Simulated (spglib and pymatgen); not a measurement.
Total pair distribution g(r) of the ideal crystal, all pairs weighted alike, broadened by a Gaussian of σ = 0.08 Å:

(r (Å), g(r)): (2.4, 0.00); (2.5, 0.15); (2.6, 1.97); (2.7, 5.31); (2.8, 3.00); (2.9, 0.36); (3.0, 0.01); (3.1, 0.00); (3.2, 0.03); (3.3, 0.47); (3.4, 1.66); (3.5, 1.82); (3.6, 1.70); (3.7, 0.71); (3.8, 0.08); (3.9, 0.41); (4.0, 2.54); (4.1, 3.31); (4.2, 0.90); (4.3, 0.09); (4.4, 0.61); (4.5, 1.87); (4.6, 1.21); (4.7, 0.26); (4.8, 0.87); (4.9, 1.65); (5.0, 0.68); (5.1, 0.26); (5.2, 0.91); (5.3, 1.34); (5.4, 1.12); (5.5, 0.54); (5.6, 0.08); (5.7, 0.00); (5.8, 0.00); (5.9, 0.08); (6.0, 0.62)

**Question.** Which structure gives this pair distribution?
A) Te2Pd, P-3m1 (No. 164), a = b = 4.0701 Å, c = 5.2331 Å, α = β = 90.00°, γ = 120.00°
B) SnTe, Fm-3m (No. 225), a = b = c = 6.3716 Å, α = β = γ = 90.00°
C) HgTe, F-43m (No. 216), a = b = c = 6.5800 Å, α = β = γ = 90.00°
D) GePd2, P-62m (No. 189), a = b = 6.6931 Å, c = 3.4979 Å, α = β = 90.00°, γ = 120.00°

**Answer.** A, Te2Pd, P-3m1 (No. 164), a = b = 4.0701 Å, c = 5.2331 Å, α = β = 90.00°, γ = 120.00°

Other candidates: GePd2, DFT-relaxed, Materials Project mp-423; SnTe, DFT-relaxed, Materials Project mp-1883; HgTe, DFT-relaxed, Materials Project mp-2730.

Coordinates from mp-782 of the Materials Project (computed, not measured). Analysis: spglib and pymatgen, 0.01 Å.
